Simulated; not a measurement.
Vacancy hop by nudged elastic band: SbOF

The command:

```bash
dft run input.yaml --threads 4 --pin off --max-ram 8192MiB --backend cpu --events-out ev --progress --plain --runs-dir out
```

input.yaml:

```yaml
crystal:
  lattice:
    - [8.890489, 0.0, 0.0]
    - [0.0, 8.214158, 0.0]
    - [0.0, 0.0, 5.493807]
  atoms:
    - { symbol: O, position: [0.05132164, 0.37799616, 0.09471222] }
    - { symbol: O, position: [0.45066425, 0.12686697, 0.58891309] }
    - { symbol: O, position: [0.55395253, 0.37724575, 0.41997119] }
    - { symbol: O, position: [0.94209343, 0.12278316, 0.90910386] }
    - { symbol: F, position: [0.26919549, 0.12058998, 0.04726407] }
    - { symbol: F, position: [0.23239387, 0.37549672, 0.5484603] }
    - { symbol: F, position: [0.76263714, 0.12845268, 0.45551247] }
    - { symbol: F, position: [0.73396834, 0.37502107, 0.94946698] }
    - { symbol: Sb, position: [0.0683023, 0.12147392, 0.21267455] }
    - { symbol: Sb, position: [0.4269469, 0.37626579, 0.70907873] }
    - { symbol: Sb, position: [0.57099698, 0.12198522, 0.28921993] }
    - { symbol: Sb, position: [0.92997295, 0.37415448, 0.78839801] }
    - { symbol: O, position: [0.05240036, 0.87616439, 0.09218347] }
    - { symbol: O, position: [0.44326771, 0.62745796, 0.59244124] }
    - { symbol: O, position: [0.55283635, 0.87277324, 0.40683937] }
    - { symbol: O, position: [0.94473651, 0.62240243, 0.91040558] }
    - { symbol: F, position: [0.23023374, 0.87091682, 0.55267357] }
    - { symbol: F, position: [0.76364858, 0.62273692, 0.44680337] }
    - { symbol: F, position: [0.73271884, 0.8778124, 0.95991355] }
    - { symbol: Sb, position: [0.07094884, 0.62262511, 0.21282364] }
    - { symbol: Sb, position: [0.42922829, 0.87368222, 0.71244607] }
    - { symbol: Sb, position: [0.5736462, 0.62747124, 0.28904121] }
    - { symbol: Sb, position: [0.93117378, 0.87372464, 0.7839813] }
kpoints:
  mp_grid: { grid: [2, 2, 3] }
magnetization:
  spin_polarized: false
scf:
  occupations: { method: gaussian, width: 0.1 }
hamiltonian:
  pseudopotentials: { kind: paw }
  xc: pbe
basis:
  ecutwfc: 420
neb:
  images: 3
  relax_end_points: true
  climbing: true
  f_tol: 0.1
  max_iterations: 40
  order_check: false
  final_atoms:
    - { symbol: O, position: [0.05132164, 0.37799616, 0.09471222] }
    - { symbol: O, position: [0.45066425, 0.12686697, 0.58891309] }
    - { symbol: O, position: [0.55395253, 0.37724575, 0.41997119] }
    - { symbol: O, position: [0.94209343, 0.12278316, 0.90910386] }
    - { symbol: F, position: [0.26919549, 0.12058998, 0.04726407] }
    - { symbol: F, position: [0.23239387, 0.37549672, 0.5484603] }
    - { symbol: F, position: [0.76263714, 0.12845268, 0.45551247] }
    - { symbol: F, position: [0.73396834, 0.37502107, 0.94946698] }
    - { symbol: Sb, position: [0.0683023, 0.12147392, 0.21267455] }
    - { symbol: Sb, position: [0.4269469, 0.37626579, 0.70907873] }
    - { symbol: Sb, position: [0.57099698, 0.12198522, 0.28921993] }
    - { symbol: Sb, position: [0.92997295, 0.37415448, 0.78839801] }
    - { symbol: O, position: [0.05240036, 0.87616439, 0.09218347] }
    - { symbol: O, position: [0.44326771, 0.62745796, 0.59244124] }
    - { symbol: O, position: [0.55283635, 0.87277324, 0.40683937] }
    - { symbol: O, position: [0.94473651, 0.62240243, 0.91040558] }
    - { symbol: F, position: [0.26312562, 0.62508814, 1.04975384] }
    - { symbol: F, position: [0.76364858, 0.62273692, 0.44680337] }
    - { symbol: F, position: [0.73271884, 0.8778124, 0.95991355] }
    - { symbol: Sb, position: [0.07094884, 0.62262511, 0.21282364] }
    - { symbol: Sb, position: [0.42922829, 0.87368222, 0.71244607] }
    - { symbol: Sb, position: [0.5736462, 0.62747124, 0.28904121] }
    - { symbol: Sb, position: [0.93117378, 0.87372464, 0.7839813] }
```

Origin of the cell: a database entry, scaled a little.

The cell is 1×2×1 cells of SbOF with one F taken out; atom 17 (F) hops into the empty site, 3.41 Å away before the end points are relaxed. All atoms were shaken by about 0.02 Å first.

Output (shortened):

```
SCF iter   1: F=—  HF=-62072.353077 eV  Δρ=3.64e-3  dr2=1.65e-1
SCF iter   2: F=—  HF=-62072.332014 eV  Δρ=3.31e-3  dr2=8.82e-2  defer=48
SCF iter   3: F=—  HF=-62072.331734 eV  Δρ=3.89e-3  dr2=9.04e-2  defer=48
[… 10 lines left out …]
SCF iter  14: F=—  HF=-62072.311405 eV  Δρ=7.09e-6  dr2=3.68e-7  defer=42
SCF iter  15: F=—  HF=-62072.311405 eV  Δρ=5.12e-6  dr2=1.76e-7  defer=42
SCF iter  16: F=-62072.311405 eV  HF=-62072.311405 eV  Δρ=3.36e-6  dr2=9.53e-8
NEB iter   1: max|band force component| = 1.100e1 eV/Å  barrier→ = 2.4036 eV  barrier← = 2.4037 eV  Δτ_max = 0.1958 Å  (80 SCF iters)
NEB iter   2: max|band force component| = 2.903e0 eV/Å  barrier→ = 1.5311 eV  barrier← = 1.5312 eV  Δτ_max = 0.1326 Å  (47 SCF iters)
NEB iter   3: max|band force component| = 1.397e0 eV/Å  barrier→ = 1.2534 eV  barrier← = 1.2535 eV  Δτ_max = 0.1765 Å  (45 SCF iters)
NEB iter   4: max|band force component| = 5.379e-1 eV/Å  barrier→ = 1.1650 eV  barrier← = 1.1651 eV  CI = image 2  Δτ_max = 0.1913 Å  (44 SCF iters)
NEB iter   5: max|band force component| = 3.311e-1 eV/Å  barrier→ = 1.1993 eV  barrier← = 1.1994 eV  CI = image 2  Δτ_max = 0.0800 Å  (45 SCF iters)
NEB iter   6: max|band force component| = 3.065e-1 eV/Å  barrier→ = 1.1841 eV  barrier← = 1.1842 eV  CI = image 2  Δτ_max = 0.0711 Å  (36 SCF iters)
NEB iter   7: max|band force component| = 1.195e-1 eV/Å  barrier→ = 1.1730 eV  barrier← = 1.1731 eV  CI = image 2  Δτ_max = 0.0433 Å  (36 SCF iters)
NEB iter   8: max|band force component| = 9.305e-2 eV/Å  barrier→ = 1.1617 eV  barrier← = 1.1618 eV  CI = image 2  Δτ_max = 0.0422 Å  (35 SCF iters)
NEB iter   9: max|band force component| = 1.411e-1 eV/Å  barrier→ = 1.1568 eV  barrier← = 1.1568 eV  CI = image 2  Δτ_max = 0.0376 Å  (12 SCF iters)
NEB iter  10: max|band force component| = 7.176e-2 eV/Å  barrier→ = 1.1549 eV  barrier← = 1.1550 eV  CI = image 2  Δτ_max = 0.0000 Å  (33 SCF iters)
--- NEB band (5 images, 10 band iterations, 413 SCF iterations, 152 more in tests of the images' electronic states and relaxations of end points) ---
  forward barrier  = 1.154910 eV
  backward barrier = 1.154986 eV
  lagrangian_above_aufbau_ev (what the smearing adds, to first order; not taken off the barriers): saddle image -0.027285 eV, end points -0.028900 and -0.028730 eV
  climbing image's point = of an order that was not read
  energies are F+E_penalty+E_count in eV, relative to image 0
  image     s (Å)  Δ vs image 0  max|band force component| (eV/Å)
      0    0.0000      0.000000                                 —
      1    1.1346      0.301965                          5.429e-2
  *   2    2.2693      1.154910                          3.774e-2
      3    3.2507      0.288714                          7.176e-2
      4    4.2319     -0.000076                                 —
```

The converged band:

```json
{"image": "0", "path over all atoms (Å)": "0.00", "ΔF (eV)": "0.000", "F x": "1.99", "y": "7.21", "z (Å)": "3.08"}
{"image": "1", "path over all atoms (Å)": "1.13", "ΔF (eV)": "0.302", "F x": "1.99", "y": "6.69", "z (Å)": "3.75"}
{"image": "2", "path over all atoms (Å)": "2.27", "ΔF (eV)": "1.155", "F x": "2.00", "y": "6.05", "z (Å)": "4.66"}
{"image": "3", "path over all atoms (Å)": "3.25", "ΔF (eV)": "0.289", "F x": "2.17", "y": "5.48", "z (Å)": "5.32"}
{"image": "4", "path over all atoms (Å)": "4.23", "ΔF (eV)": "0.000", "F x": "2.44", "y": "5.11", "z (Å)": "5.83"}
```

Highest image (2), forces in eV/Å:

```xyz
23
Lattice="8.890 0.000 0.000 0.000 8.214 0.000 0.000 0.000 5.494" Properties=species:S:1:pos:R:3:forces:R:3 pbc="T T T" image=2
O     0.638    3.185    0.378    0.010    0.021   -0.001
O     3.853    0.956    3.207   -0.005   -0.023    0.011
O     4.966    2.993    2.271    0.005    0.015   -0.008
O     8.412    1.144    4.965    0.008    0.011    0.000
F     2.369    0.917    0.364    0.009   -0.001   -0.005
F     2.082    3.146    3.006    0.000   -0.003   -0.007
F     6.813    0.895    2.411   -0.001    0.001    0.002
F     6.473    3.137    5.189   -0.009   -0.002    0.004
Sb    0.557    1.165    1.205   -0.002   -0.018    0.003
Sb    3.833    2.951    3.956   -0.012    0.030    0.016
Sb    5.009    0.943    1.529    0.000   -0.035   -0.013
Sb    8.266    3.207    4.266    0.011    0.004   -0.010
O     0.196    7.315    0.742   -0.006    0.012   -0.008
O     4.187    5.052    3.394    0.001   -0.023   -0.025
O     4.811    7.109    2.169    0.001    0.033    0.013
O     8.313    5.210    5.073   -0.014   -0.004    0.001
F     2.005    6.051    4.656    0.008   -0.002   -0.007
F     6.917    5.137    2.354    0.005    0.002    0.009
F     6.427    7.268    4.957   -0.030    0.004    0.015
Sb    0.816    5.235    1.076   -0.001   -0.018    0.017
Sb    3.950    7.052    4.045   -0.004    0.024   -0.008
Sb    5.093    5.043    1.577   -0.013   -0.016    0.012
Sb    8.334    7.244    4.349    0.038   -0.013   -0.010
```

Barrier of this path: 1.15 eV forwards, 1.15 eV backwards, after 10 band iterations.

Caveats: no moments, though an odd count or open d shells may carry them; no spin-orbit coupling, though heavy elements are present; the k mesh is coarse if the cell is a metal; a small cell with a neutral vacancy and no spin, whose shape can make like sites unlike; the cell is held at a rescaled volume, and strain moves barriers; the hop was drawn among near neighbours and need not be the easiest path; few images and a loose tolerance, and neither the top nor the ends were tested for their order.

Time: 3.9 min on 4 threads of AMD EPYC 9R45 96-Core Processor (Zen 5), with other jobs on the host, peak memory 2.4 GiB, from the program's own first density.
